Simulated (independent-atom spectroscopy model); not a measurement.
Line intensities are computed for a thin foil, without absorption or detector efficiency. Only a fixed set of main lines is modelled (Kα, Kβ; from Sc Lℓ, Lη, Lα, Lβ1-4,6,15, Lγ1-3; from Gd Mα and Mβ, which are rough), and Siegbahn partners within 80 eV are merged at their weighted mean. Lines under 0.5 % are left out. Conditions: 200 keV beam, spectrum up to 40 keV.

Q: Every element of the compound shows at least one peak. Which elements are present, and in what ratio?

```tsv
energy (keV)	relative intensity
0.811	6.2
0.831	1.5
0.929	100.0
0.949	25.7
1.022	5.1
4.633	1.9
5.146	0.57
5.228	47.9
5.722	21.0
5.723	3.2
5.829	4.7
6.090	7.9
6.604	3.6
6.894	1.9
8.041	95.5
8.905	12.8
36.847	2.6
37.361	4.7
```

In this model the signal per atom, relative to the largest, is 1.00 for the peak at 0.929, 0.958 for the peak at 5.228.

A: NdCu₂. Assignments: 0.811 Cu Lℓ, 0.831 Cu Lη, 0.929 Cu Lα1,2, 0.949 Cu Lβ1, 1.022 Cu Lβ3,4, 4.633 Nd Lℓ, 5.146 Nd Lη, 5.228 Nd Lα1,2, 5.722 Nd Lβ1, 5.723 Nd Lβ4, 5.829 Nd Lβ3, 6.090 Nd Lβ2,15, 6.604 Nd Lγ1, 6.894 Nd Lγ2,3, 8.041 Cu Kα1,2, 8.905 Cu Kβ1,3, 36.847 Nd Kα2, 37.361 Nd Kα1. Intensity over signal per atom gives Cu 100.0/1.00 ≈ 100, Nd 47.9/0.958 ≈ 50, in the ratio 2 : 1.
